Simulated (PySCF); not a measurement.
A molecule has these computed properties:

```
Item                                                                                                Value
---------------------------------------------------------------------------------------------  ----------
orbital gap (PBE/def2-TZVPD, PySCF; gas phase, geometry B3LYP-D3(BJ)/def2-SVP)                    5.77 eV
mean static polarisability (r2SCAN/def2-TZVPD, PySCF; gas phase, geometry r2SCAN-D4/def2-SVP)  28.9 bohr³
highest occupied level (r2SCAN/def2-TZVPD, PySCF; gas phase, geometry r2SCAN-D4/def2-SVP)        -9.69 eV
highest occupied level (HF/def2-TZVPD, PySCF; gas phase, geometry B3LYP-D3(BJ)/def2-SVP)        -16.50 eV
dipole moment (HF/def2-TZVPD, PySCF; gas phase, geometry B3LYP-D3(BJ)/def2-SVP)                    0.00 D
dipole moment (r2SCAN/def2-TZVPD, PySCF; gas phase, geometry r2SCAN-D4/def2-SVP)                   0.00 D
highest occupied level (PBE/def2-TZVPD, PySCF; gas phase, geometry B3LYP-D3(BJ)/def2-SVP)        -9.24 eV
orbital gap (r2SCAN/def2-TZVPD, PySCF; gas phase, geometry r2SCAN-D4/def2-SVP)                    6.60 eV
orbital gap (HF/def2-TZVPD, PySCF; gas phase, geometry B3LYP-D3(BJ)/def2-SVP)                    16.61 eV
```

Question: Which substance is it?
(A) Cl3Sc (SMILES [Cl][Sc]([Cl])[Cl])
(B) CuF (SMILES [F][Cu])
(C) F3Sc (SMILES [F][Sc]([F])[F])
(D) Cl2Sc+ (SMILES [Cl][Sc+][Cl])

Answer: C, F3Sc (SMILES [F][Sc]([F])[F]). The others differ: Cl2Sc+ (SMILES [Cl][Sc+][Cl]) has orbital gap 3.38 eV (PBE/def2-TZVPD, PySCF; gas phase, geometry B3LYP-D3(BJ)/def2-TZVP) and orbital gap 11.49 eV (HF/def2-TZVPD, PySCF; gas phase, geometry PBE0-D3(BJ)/def2-TZVP); Cl3Sc (SMILES [Cl][Sc]([Cl])[Cl]) has orbital gap 12.34 eV (HF/def2-TZVPD, PySCF) and highest occupied level -12.49 eV (HF/def2-TZVPD, PySCF); CuF (SMILES [F][Cu]) has orbital gap 1.91 eV (PBE/def2-TZVPD, PySCF; gas phase, geometry PBE0-D3(BJ)/def2-TZVPD) and highest occupied level -6.05 eV (PBE/def2-TZVPD, PySCF; gas phase, geometry PBE0-D3(BJ)/def2-TZVPD).
